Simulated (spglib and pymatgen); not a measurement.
```
ZrAl3
1.0
   -1.99753     1.99753     8.62274
    1.99753    -1.99753     8.62274
    1.99753     1.99753    -8.62274
Zr Al
2 6
Direct
  0.11879   0.11879   0.00000
  0.88121   0.88121   0.00000
  0.00000   0.50000   0.50000
  0.50000   0.00000   0.50000
  0.25000   0.75000   0.50000
  0.75000   0.25000   0.50000
  0.37471   0.37471   0.00000
  0.62529   0.62529   0.00000
```

**Question.** Compute the reciprocal basis b1, b2, b3 (a_i·b_j = 2π δ_ij).

**Answer.** rows in 1/Å:
```
0.0000  1.5727  0.3643
1.5727  0.0000  0.3643
1.5727  1.5727  0.0000
```

Zone volume 1.802 Å⁻³.

**Question.** Reduce the Γ-centred 12×12×12 Monkhorst–Pack mesh by symmetry and time reversal: how many points are left?

**Answer.** 163 of 1728.

Coordinates from mp-395 of the Materials Project (computed, not measured). Analysis: spglib and pymatgen, 0.01 Å.
